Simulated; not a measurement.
Ge:
Space group P6₃/mmc (No. 194); a = b = 4.002 Å, c = 13.141 Å, α = β = 90.00°, γ = 120.00°

```json
[
 {"atom": "Ge", "site": "4e", "symmetry": "3m.", "x": "0.0000", "y": "0.0000", "z": "0.0932"},
 {"atom": "Ge", "site": "4f", "symmetry": "3m.", "x": "0.3333", "y": "0.6667", "z": "0.1559"}
]
```

Relaxed at zero pressure with r²SCAN (plane waves, PAW).

### Question
The volume is lowered by 6 % and shape and atoms relax at that volume. What pressure results, and how do the axes share the change?

### Answer
5.2 GPa; a -2.1 %, b -2.1 %, c -2.0 %; the energy rises by 21 meV/atom.

### Question
The gap sampled on the k-mesh is 0.27 eV before. And after?

### Answer
0.47 eV.

### Question
Give the new structure.

### Answer

Space group P6₃/mmc (No. 194); a = b = 3.919 Å, c = 12.881 Å, α = β = 90.00°, γ = 120.00°

| atom | site | symmetry | x | y | z |
|---|---|---|---|---|---|
| Ge | 4e | 3m. | 0.0000 | 0.0000 | 0.0932 |
| Ge | 4f | 3m. | 0.3333 | 0.6667 | 0.1560 |

The phase is kept; no other phase was compared at this pressure.

Space group P6_3/mmc. The first step of the workflow began from a Materials Project structure, measured or hypothetical; the Crystallography Open Database copy checked does not list it. It is not the phase usual at ambient conditions (space group No. 227). The r²SCAN relaxation kept the symmetry of its start; of distortions, only those at the zone centre were tested. Scalar-relativistic: spin–orbit coupling is off unless named, which matters more the heavier the elements.

Potentials: the earlier of the program's two PAW sets. The files were generated under PBE; for other functionals the program regenerates the frozen cores, and for LDA and PBEsol the local potential too.
